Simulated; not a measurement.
LaH2:
```
CELL_PARAMETERS angstrom
      0.00000     2.83045     2.83045
      2.83045     0.00000     2.83045
      2.83045     2.83045     0.00000
ATOMIC_POSITIONS crystal
  H  0.25000 0.25000 0.25000
  H  0.75000 0.75000 0.75000
  La 0.00000 0.00000 0.00000
```

Relaxed with PBE. Special points in fractions of this cell's reciprocal vectors: Γ (0.000, 0.000, 0.000); X (0.500, 0.000, 0.500); U (0.625, 0.250, 0.625); K (0.375, 0.375, 0.750); L (0.500, 0.500, 0.500); W (0.500, 0.250, 0.750).

Question: List the band energies nearest the Fermi level at these points for plane-wave PAW PBE.

Answer: In eV from the Fermi level; about four levels below and three above (degenerate sets whole), none deeper than 8.9 eV; points with the same levels are listed once.

| k | below | above |
|---|---|---|
| Γ | -6.31 -2.34 | 1.02 1.02 1.02 |
| X | -4.80 -2.58 -1.58 | 1.74 1.74 1.80 |
| U | -4.34 -3.16 -0.82 | 1.58 1.69 1.75 |
| L | -5.19 -2.59 | 1.07 1.07 1.33 |
| W | -3.74 -3.74 -0.60 | 1.17 1.76 1.76 |

Space group Fm-3m (fluorite). The workflow started from an entry of the Crystallography Open Database (COD). Whether it is the stable phase at ambient conditions was not checked. Symmetry was held in the PBE relaxation; its stability against distortions is not shown here. Scalar-relativistic: spin–orbit coupling is off unless named, which matters more the heavier the elements.

Potentials: the later of the program's two PAW sets.
